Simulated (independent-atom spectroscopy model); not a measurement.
Model calculation of the angle-resolved photoelectron peak ratio of a uniform film on a substrate, with effective attenuation lengths from TPP-2M inelastic mean free paths (nominal band gaps) corrected for elastic scattering by the single-scattering albedo, Dirac-Hartree-Slater cross sections, magic-angle geometry in the dipole approximation. Angles are from the surface normal. Film InSb (5.77 g/cm³) on SiC (3.21 g/cm³), photon energy 5414.7 eV, peaks Sb 2p3/2 (film) and Si 1s (substrate).

Attenuation lengths: 2.44 nm for the film peak in the film, 6.00 nm for the substrate peak in the film and 5.94 nm in the substrate.

Question: The model is R = R∞·[1 − exp(−d/(L_f cos θ))]/exp(−d/(L_s cos θ)), with L_f and L_s the lengths of the film and substrate peaks in the film, and R∞ = 0.8975 the ratio of the two bulk signals. How thick is the film?

| emission angle (°) | film/substrate ratio |
| --- | --- |
| 0 | 57.7 |
| 10 | 61.6 |
| 20 | 75.4 |
| 30 | 110 |
| 40 | 206 |

Answer: d = 25 nm. At normal emission 1 − exp(−d/L_f) = 1.00 and exp(−d/L_s) = 0.0155, which gives R ≈ 57.7.
